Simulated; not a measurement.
Here is the system:

CeS:
```xyz
2
Lattice="0.0000 2.8009 2.8009 2.8009 0.0000 2.8009 2.8009 2.8009 0.0000" Properties=species:S:1:pos:R:3 pbc="T T T"
Ce     0.0000     0.0000     0.0000
S      2.8009     2.8009     2.8009
```

This is the PBEsol-relaxed structure.

### Question
All from DFT-PBEsol with PAW potentials, unless another level is named. Predict the bulk modulus (Birch–Murnaghan fit).

### Answer
98.5 GPa.

### Question
Predict the elastic constants (relaxed ions, GPa).

### Answer
C11 = 263, C12 = 14.1, C44 = 25.0.

Space group Fm-3m (rock salt). The workflow started from an entry of the Crystallography Open Database (COD). Whether it is the stable phase at ambient conditions was not checked. Symmetry was held in the PBEsol relaxation; whether a distortion lowers the energy is not shown. The workflow began spin-polarised and lost its moments, so all values are for a non-magnetic state. Real CeS has localised 4f¹ moments on Ce, and its measured cubic cell edge (5.778 Å) is clearly longer than the computed one, so the elastic values may be off too. The cell computed holds one magnetic atom, so no antiferromagnetic order was within reach. The 4f shell is in the valence. No Hubbard U is applied. As this level gives no gap, shear constants depend on the k-mesh and smearing (Fermi–Dirac, 0.1 eV here). On the denser mesh and wider smearing of the elastic run this cell carries a stress of 0.7 GPa. Spin–orbit coupling is left out wherever it is not named.

Potentials: the later of the program's two PAW sets.
